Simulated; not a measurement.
Unnamed-code input:

Unnamed-code input:
```yaml
crystal:
  lattice:
    - [3.1914403105, 0.0, 0.0]
    - [-1.5957201553, 2.7638683836, 0.0]
    - [0.0, 0.0, 5.0954017972]
  atoms:
    - { symbol: Mg, position: [0.3333333333, 0.6666666667, 0.25] }
    - { symbol: Mg, position: [0.6666666667, 0.3333333333, 0.75] }
kpoints:
  mp_grid: { grid: [15, 15, 8] }
basis: { xc_grid: 2 }
hamiltonian:
  xc: pbesol
  pseudopotentials: { paw: { folder: ./paw }, kind: paw }
scf:
  occupations: { method: gaussian, width: 0.1 }
relax:
  f_tol: 0.002
  max_steps: 60
  cell: { stress_tol: 0.008 }
output: { eigenvalues: true }
```

Output (shortened):

```
Relaxation: its limit of steps is 60 (relax.max_steps)
Pseudopotentials: kind: paw
Pseudopotential: Mg, paw, valence charge 10
Functional definition: PBEsol
Crystal: 2 atoms, lattice volume = 44.945 Å³
Basis set: ecut = 420 eV, 881 PW (Γ), exchange–correlation on 48×48×72 points (8 copies of the dense FFT grid, shifted against one another)
Bands: 14, of which v1, the nominal top of the filled ones, is band 10 counted from 1 (9 counted from 0)
Symmetry: 24 space group operations
Space group: P63/mmc (ITA 194), of the structure as read, at distance tolerance 3.6e-5 Å
k-points: 135 of 1800
PAW frozen core: Mg, regenerated for the run's functional, and the local potential with it
Initial density: superposition of atomic densities (chi_scale 0.1, normalization cell)
Initial wavefunctions: pseudopotential atomic-orbital guess
Eigensolver: davidson
Functional: x = pbesol(κ = 0.804, μ = 0.12345679012345678), c = pbesol(β = 0.046)
SCF iter   1: F=—  HF=-3824.137260 eV  |F-HF|=—  |Δ(HF+E_count)|=         —  Δρ=1.41e-2  dr2=1.17e-1  ethr=3.10e-3  ⟨swp⟩=5.1  Hψ=9817  notcnv=0
all-band conjugate gradients solve this SCF's bands
preconditioner: auto → none
SCF iter   2: F=—  HF=-3824.125416 eV  |F-HF|=—  |Δ(HF+E_count)|=   1.18e-2  Δρ=9.85e-3  dr2=5.92e-2  ethr=5.85e-4  ⟨swp⟩=1.9  Hψ=3270  notcnv=0  defer=4
SCF iter   3: F=—  HF=-3824.106923 eV  |F-HF|=—  |Δ(HF+E_count)|=   1.85e-2  Δρ=1.54e-3  dr2=1.39e-3  ethr=2.96e-4  ⟨swp⟩=2.0  Hψ=2398  notcnv=0  defer=4
SCF iter   4: F=—  HF=-3824.106690 eV  |F-HF|=—  |Δ(HF+E_count)|=   2.33e-4  Δρ=1.48e-4  dr2=3.83e-6  ethr=6.97e-6  ⟨swp⟩=2.8  Hψ=3277  notcnv=0  defer=4
SCF iter   5: F=—  HF=-3824.106673 eV  |F-HF|=—  |Δ(HF+E_count)|=   1.67e-5  Δρ=1.43e-5  dr2=2.40e-8  ethr=5.00e-10  ⟨swp⟩=5.2  Hψ=10015  notcnv=0
SCF iter   6: F=-3824.106673 eV  HF=-3824.106673 eV  |F-HF|=1.59e-9  |Δ(HF+E_count)|=   2.23e-8  Δρ=2.62e-6  dr2=8.68e-10  ethr=1.20e-10  ⟨swp⟩=1.6  Hψ=5697  notcnv=0
SCF 1 converged in 6 iterations: F = -3824.106673 eV  dr2 = 8.68e-10
relax step   1: F+E_penalty+E_count = -3824.10667347 eV  Δ(F+E_penalty+E_count) = +0.000e0 eV  max|allowed force component| = 4.626e-17 eV/Å  Δτ_max = 0.0000 Å  P = +0.035 GPa  Ω = 44.945 Å³  (6 SCF iters, dr2 threshold 1.00e-7 eV, accepted)
density extrapolation: transplant  |δρ|_rms = 1.312e-2 e/Å³  SAD shift = 2.354e-3 e/Å³
Crystal: 2 atoms, lattice volume = 44.980 Å³
Initial density: handed on by an earlier stage of this run
Initial wavefunctions: those handed on with the density
iter 1 solved again at ethr=2.78e-9 eV; its pass at ethr=3.10e-3 eV (dr2=5.57e-7 eV) is discarded
SCF iter   1: F=—  HF=-3824.106729 eV  |F-HF|=—  |Δ(HF+E_count)|=         —  Δρ=3.19e-5  dr2=5.89e-7  ethr=2.78e-9  ⟨swp⟩=3.2  Hψ=14428  notcnv=0
preconditioner: auto → none
SCF iter   2: F=—  HF=-3824.106716 eV  |F-HF|=—  |Δ(HF+E_count)|=   1.34e-5  Δρ=1.42e-5  dr2=1.07e-7  ethr=2.78e-9  ⟨swp⟩=1.0  Hψ=1890  notcnv=0
SCF iter   3: F=-3824.106716 eV  HF=-3824.106716 eV  |F-HF|=1.86e-11  |Δ(HF+E_count)|=   2.79e-8  Δρ=6.78e-7  dr2=7.29e-11  ethr=2.57e-10  ⟨swp⟩=4.4  Hψ=6356  notcnv=0
SCF 2 converged in 3 iterations: F = -3824.106716 eV  dr2 = 7.29e-11
relax step   2: F+E_penalty+E_count = -3824.10671559 eV  Δ(F+E_penalty+E_count) = -4.213e-5 eV  max|allowed force component| = 5.320e-17 eV/Å  Δτ_max = 0.0000 Å  P = +0.006 GPa  Ω = 44.980 Å³  energy of the carried Pulay correction = -9.846e-7 eV  (3 SCF iters, dr2 threshold 5.14e-8 eV, accepted)
density extrapolation: transplant  |δρ|_rms = 1.311e-2 e/Å³  SAD shift = 1.917e-3 e/Å³
Crystal: 2 atoms, lattice volume = 44.979 Å³
iter 1 solved again at ethr=1.90e-9 eV; its pass at ethr=3.10e-3 eV (dr2=3.80e-7 eV) is discarded
SCF iter   1: F=—  HF=-3824.106738 eV  |F-HF|=—  |Δ(HF+E_count)|=         —  Δρ=2.61e-5  dr2=3.85e-7  ethr=1.90e-9  ⟨swp⟩=3.2  Hψ=14551  notcnv=0
preconditioner: auto → none
SCF iter   2: F=—  HF=-3824.106726 eV  |F-HF|=—  |Δ(HF+E_count)|=   1.24e-5  Δρ=1.15e-5  dr2=6.84e-8  ethr=1.90e-9  ⟨swp⟩=1.0  Hψ=1890  notcnv=0
SCF iter   3: F=-3824.106726 eV  HF=-3824.106726 eV  |F-HF|=2.59e-11  |Δ(HF+E_count)|=   1.09e-8  Δρ=6.99e-7  dr2=8.02e-11  ethr=3.96e-11  ⟨swp⟩=3.5  Hψ=7206  notcnv=0
SCF 3 converged in 3 iterations: F = -3824.106726 eV  dr2 = 8.02e-11
relax step   3: F+E_penalty+E_count = -3824.10672573 eV  Δ(F+E_penalty+E_count) = -1.014e-5 eV  max|allowed force component| = 5.089e-17 eV/Å  Δτ_max = 0.0000 Å  P = +0.006 GPa  Ω = 44.979 Å³  energy of the carried Pulay correction = -8.806e-7 eV  (3 SCF iters, dr2 threshold 7.92e-9 eV, accepted)
density extrapolation: transplant  |δρ|_rms = 1.311e-2 e/Å³  SAD shift = 3.694e-4 e/Å³
Crystal: 2 atoms, lattice volume = 44.990 Å³
iter 1 solved again at ethr=1.36e-11 eV; its pass at ethr=3.10e-3 eV (dr2=2.72e-9 eV) is discarded
SCF iter   1: F=—  HF=-3824.106738 eV  |F-HF|=—  |Δ(HF+E_count)|=         —  Δρ=2.45e-6  dr2=2.75e-9  ethr=1.36e-11  ⟨swp⟩=3.0  Hψ=14569  notcnv=0
preconditioner: auto → none
SCF iter   2: F=—  HF=-3824.106726 eV  |F-HF|=—  |Δ(HF+E_count)|=   1.24e-5  Δρ=1.51e-6  dr2=1.02e-9  ethr=1.36e-11  ⟨swp⟩=2.0  Hψ=3261  notcnv=0
SCF iter   3: F=-3824.106726 eV  HF=-3824.106726 eV  |F-HF|=1.82e-11  |Δ(HF+E_count)|=  8.62e-10  Δρ=3.45e-7  dr2=4.16e-11  ethr=1.00e-12  ⟨swp⟩=3.0  Hψ=7276  notcnv=0
SCF 4 converged in 3 iterations: F = -3824.106726 eV  dr2 = 4.16e-11
relax step   4: F+E_penalty+E_count = -3824.10672560 eV  Δ(F+E_penalty+E_count) = +1.337e-7 eV  max|allowed force component| = 2.082e-17 eV/Å  Δτ_max = 0.0000 Å  P = -0.003 GPa  Ω = 44.990 Å³  energy of the carried Pulay correction = -1.225e-6 eV  (3 SCF iters, dr2 threshold 1.82e-10 eV, accepted)
Crystal: 2 atoms, lattice volume = 44.990 Å³
Initial wavefunctions: pseudopotential atomic-orbital guess (no wavefunctions were taken with the density)
iter 1 solved again at ethr=1.68e-8 eV; its pass at ethr=3.10e-3 eV (dr2=3.37e-6 eV) is discarded
SCF iter   1: F=—  HF=-3824.106757 eV  |F-HF|=—  |Δ(HF+E_count)|=         —  Δρ=1.01e-4  dr2=9.50e-8  ethr=1.68e-8  ⟨swp⟩=3.4  Hψ=15825  notcnv=0
preconditioner: auto → none
SCF iter   2: F=—  HF=-3824.106731 eV  |F-HF|=—  |Δ(HF+E_count)|=   2.62e-5  Δρ=5.06e-5  dr2=2.37e-8  ethr=4.75e-10  ⟨swp⟩=2.0  Hψ=2168  notcnv=0
SCF iter   3: F=—  HF=-3824.106727 eV  |F-HF|=—  |Δ(HF+E_count)|=   4.43e-6  Δρ=3.98e-7  dr2=5.03e-11  ethr=1.18e-10  ⟨swp⟩=1.2  Hψ=1920  notcnv=0
SCF iter   4: F=—  HF=-3824.106727 eV  |F-HF|=—  |Δ(HF+E_count)|=  1.11e-10  Δρ=1.51e-7  dr2=7.78e-12  ethr=2.52e-13 (applied; sched 1.00e-12)  ⟨swp⟩=2.1  Hψ=3014  notcnv=0
SCF iter   5: F=-3824.106727 eV  HF=-3824.106727 eV  |F-HF|=4.55e-13  |Δ(HF+E_count)|=  2.73e-12  Δρ=1.99e-8  dr2=7.71e-14  ethr=1.00e-12  ⟨swp⟩=4.0  Hψ=7322  notcnv=0
SCF 5 converged in 5 iterations: F = -3824.106727 eV  dr2 = 7.71e-14
relax step   5: F+E_penalty+E_count = -3824.10672682 eV  Δ(F+E_penalty+E_count) = -1.217e-6 eV  max|allowed force component| = 3.469e-17 eV/Å  Δτ_max = 0.0000 Å  P = -0.003 GPa  Ω = 44.990 Å³  stress off target by 2.84e-3 GPa  SCF on the basis re-selected at this cell (its energy is not comparable with the rows above)  (5 SCF iters)
basis re-selected at this cell: Δ(F+E_penalty+E_count) = -1.217e-6 eV, ΔP =  0.000 GPa vs the last step
the relaxation is at rest under the 24 symmetry operations that the run kept from its start: a minimum is not shown …
SCF converged after 5 iterations
Stability not checked (too_few_readings)
Free energy (F): -3824.106727 eV
Harris-Foulkes:  -3824.106727 eV  (|F-HF|=4.55e-13)
Internal energy: -3824.101922 eV  (E = F + TS)
E sigma→0 (E₀):  -3824.104324 eV
Entropy (-TS):   -0.004805 eV (-2.402 meV/atom)
Fermi energy:    5.727115 eV
--- Per-component energies (eV) ---
  E_band       = -709.670710
  E_kinetic    = 138.593600
  E_local      = -3411.967470  (includes V_loc(G=0)·N_el)
  E_nonlocal   = 391.931739
  E_hartree    = 1161.940673
  E_xc         = -51.502999
  E_vxc        = -66.745059  (∫ρ·V_xc dr)
  E_paw        = -580.044133  (= ΣΔE_a)
  E_vpaw       = -85.364580  (= ΣTr[D̂ρ^β])
  E_aug_tail   = -0.000288  (compensation charges beyond the density's cutoff)
  E_ewald      = -1473.170770
  E_core_change = 0.117725  (= ΣΔE_core)
  E_smearing   = -0.004805  (= −TS)
  E_closure    = 0.000000  (closes the sum)
  Σ components = -3824.106727   (vs F -3824.106727, Δ=0.00e0)
  [band-id]    e_kinetic+e_local+e_nonlocal+2·e_hartree+e_vxc+e_vpaw+e_augmentation_tail = -709.670711   (vs E_band -709.670710, Δ=-6.66e-7)
--- Forces (eV/Å), atoms counted from 1 ---
  atom   1  Mg     0.00000000     0.00000000     0.00000000
  atom   2  Mg     0.00000000     0.00000000     0.00000000
  max |Σ_I F_I| component: 4.63e-18 eV/Å
--- Stress (GPa, compression-positive) ---
       -0.002836       0.000000       0.000000
        0.000000      -0.002836       0.000000
        0.000000       0.000000      -0.002723
  P = ⅓ Tr σ = -0.0028 GPa (-0.028 kbar)
  The stress holds the Pulay correction. Without it, at fixed plane waves, as pw.x and ABINIT print it: P = -0.0079 GPa
  The stress includes an estimate of the error left by incomplete SCF convergence (largest component  0.0000 GPa; it does not cover the PAW one-centre terms).
--- Band table (eV; the first three rows and the last of 135) ---
  k-point 0: bands = ["-69.8906", "-69.8870", "-36.8518", "-36.8200", "-36.8200", "-36.8145", "-36.8142", "-36.8142", "-1.2840", "4.0890", "4.6182", "16.6253", "16.6253", "16.7513"]
  k-point 1: bands = ["-69.8904", "-69.8871", "-36.8503", "-36.8198", "-36.8198", "-36.8160", "-36.8144", "-36.8144", "-1.1934", "3.0361", "5.8262", "16.6964", "16.6964", "16.8114"]
  k-point 2: bands = ["-69.8900", "-69.8875", "-36.8463", "-36.8200", "-36.8191", "-36.8191", "-36.8150", "-36.8150", "-0.9221", "1.9161", "7.4113", "15.0844", "16.9009", "16.9009"]
  k-point 134: bands = ["-69.8866", "-69.8866", "-36.8431", "-36.8431", "-36.8345", "-36.8345", "-36.8211", "-36.8211", "5.8947", "5.8947", "6.3738", "6.3738", "7.2813", "7.2813"]
  band table: 14 of 14 bands, residual norms ≤ 1.0e-3 eV
--- Relaxed structure (4 steps of the walk, 4 accepted, 1 SCFs on fresh bases) ---
  F+E_penalty+E_count = -3824.10672682 eV   max|allowed force component| = 3.469e-17 eV/Å   (the final SCF, on the basis selected at the relaxed cell)
to start a new deck from the relaxed geometry:
  cell:  # Å, volume = 44.9899 Å³
    - [3.1891295724178, 2.8846593445541957e-11, 0.0]
    - [-1.5945647862338819, 2.7618672256595964, 0.0]
    - [0.0, 0.0, 5.107869501362114]
  atoms:
    - { symbol: Mg, position: [0.33333333333333326, 0.6666666666666666, 0.24999999999999997] }
    - { symbol: Mg, position: [0.6666666666666667, 0.3333333333333333, 0.7499999999999999] }
```

Cost: around 11 core-seconds (rough) on shared cores.

Space group P6_3/mmc (hcp (Mg type)). The PBEsol relaxation kept the symmetry of its start. Its c/a ratio comes out below the measured one of hcp Mg. This ratio is soft and sensitive to the k-mesh, and only one mesh was run, so the small final stress doesn't show that a and c are converged.

Potentials: the earlier of the program's two PAW sets. The files were generated under PBE; for other functionals the program regenerates the frozen cores, and for LDA and PBEsol the local potential too.

The unnamed code is a plane-wave DFT program.
